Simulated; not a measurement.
Question: SiS$_{2}$ in space group Ibam (No. 72; S on 8j, Si on 4a) is relaxed with DFT-PBE with PAW potentials. What lattice parameters of the conventional cell result?

Answer: a = 6.390 Å, b = 11.126 Å, c = 5.592 Å.

Question: Give the free coordinates with the occupied sites.

Answer: In one choice of origin and axes:

```tsv
atom	site	symmetry	x	y	z
S	8j	..m	0.1809	0.1036	0.0000
Si	4a	222	0.0000	0.0000	0.2500
```

Question: Is it a metal or does it have a gap at this level?

Answer: A gap of 3.09 eV, indirect.

The cell was relaxed with PBE under the symmetry of its start. The volume lies over 15 % above that of the usual cell of this phase: another minimum, or an error of the functional. A crystal of weakly bound chains computed without a dispersion correction: the cell and the soft elastic constants depend strongly on that.

Potentials: the later of the program's two PAW sets.
